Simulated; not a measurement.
**Data sheet: Ru2C (DFT)**

Ru2C:
```
CELL_PARAMETERS angstrom
      2.77003     0.00000     0.00000
     -1.38501     2.39892     0.00000
      0.00000     0.00000     4.96495
ATOMIC_POSITIONS crystal
  C  0.00000 0.00000 0.00000
  Ru 0.33333 0.66667 0.26630
  Ru 0.66667 0.33333 0.73370
```

Space group P-3m1 (No. 164); conventional cell a = b = 2.770 Å, c = 4.965 Å, α = β = 90.00°, γ = 120.00°.

Method: PBEsol (plane waves, PAW). The cell and atoms are relaxed at this level. Other levels are named where they apply.

**Cell and energy**

```yaml
volume_per_atom: 11.00 Å³
density: 10.78 g/cm³
Formation energy from the elements (no fitted shifts): 0.46 eV/atom
```

**Electronic structure**

```yaml
electronic_character: metallic (no gap)
Density of states at the Fermi level: 0.94 states/eV per atom (mean over ±0.08 eV)
Gap with spin–orbit coupling: none (metallic)
```

**Mechanics**

```yaml
Bulk modulus (Birch–Murnaghan fit): 298 GPa
Pressure derivative B′: 5.7
Elastic constants (relaxed ions, GPa): C11 = 392, C12 = 241, C13 = 237, C14 = 37.0, C33 = 557, C44 = 48.8
mechanical_stability: stable (all eigenvalues of C positive)
hill_bulk_and_shear_moduli: 304 and 60.0 GPa
Young's modulus: 169 GPa
Poisson's ratio: 0.41
debye_temperature_from_the_elastic_constants: 358 K
```

**Phonons**

```yaml
highest_zone_centre_frequency: 674 cm⁻¹
zone_centre_stability: no imaginary mode at Γ
```

A made-up cell: these elements were put on the sites of a structure type; neither database checked (COD, Materials Project) lists it. Its standing as an ambient phase is unchecked. Symmetry was held in the PBEsol relaxation. No spin polarisation was allowed. As this level gives no gap, shear constants depend on the k-mesh and smearing (Fermi–Dirac, 0.1 eV here). As this level gives no gap, phonon frequencies hold no LO–TO term and depend on the k-mesh and smearing (Fermi–Dirac, 0.1 eV here). On the denser mesh and wider smearing of the elastic run this cell carries a stress of 0.7 GPa. The references are the lowest solids computed at this level, not always the standard phases. Spin–orbit coupling is left out wherever it is not named.

Potentials: the earlier of the program's two PAW sets. The files were generated under PBE; for other functionals the program regenerates the frozen cores, and for LDA and PBEsol the local potential too.
